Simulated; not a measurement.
Ta:
```xyz
2
Lattice="2.8686 0.0000 0.0000 -1.4343 2.4842 0.0000 0.0000 0.0000 5.0833" Properties=species:S:1:pos:R:3 pbc="T T T"
Ta     0.0000     1.6562     3.8125
Ta     1.4343     0.8281     1.2708
```

Relaxed with PBEsol. Special points in fractions of this cell's reciprocal vectors: Γ (0.000, 0.000, 0.000); M (0.500, 0.000, 0.000); K (0.333, 0.333, 0.000); A (0.000, 0.000, 0.500); L (0.500, 0.000, 0.500); H (0.333, 0.333, 0.500).

### Question
List the band energies nearest the Fermi level at these points for the unnamed program at the PBEsol with spin–orbit coupling level (PAW).

### Answer
In eV from the Fermi level; about four levels below and three above (degenerate sets whole), none deeper than 8.9 eV; points with the same levels are listed once.

```json
[
 {"k": "Γ", "below": "-4.97 -4.97 -0.53 -0.53", "above": "0.02 0.02 0.37 0.37"},
 {"k": "M", "below": "-0.41 -0.41 -0.37 -0.37", "above": "0.46 0.46 1.00 1.00"},
 {"k": "K", "below": "-0.64 -0.64 -0.50 -0.50", "above": "1.22 1.22 4.15 4.15"},
 {"k": "A", "below": "-1.17 -1.17 -1.17 -1.17", "above": "0.44 0.44 0.44 0.44"},
 {"k": "L", "below": "-2.36 -2.36 -2.36 -2.36", "above": "1.53 1.53 1.53 1.53"},
 {"k": "H", "below": "-0.76 -0.76 -0.41 -0.41", "above": "1.52 1.52 1.76 1.76"}
]
```

Space group P6_3/mmc (hcp (Mg type)). The start of the workflow was typed in or built on a structure type; the Crystallography Open Database copy checked does not list it. It is not the phase usual at ambient conditions (space group No. 229). The PBEsol relaxation kept the symmetry of its start. At this level the phase is dynamically unstable (imaginary phonons). No spin polarisation was allowed.

Potentials: the earlier of the program's two PAW sets. The files were generated under PBE; for other functionals the program regenerates the frozen cores, and for LDA and PBEsol the local potential too.
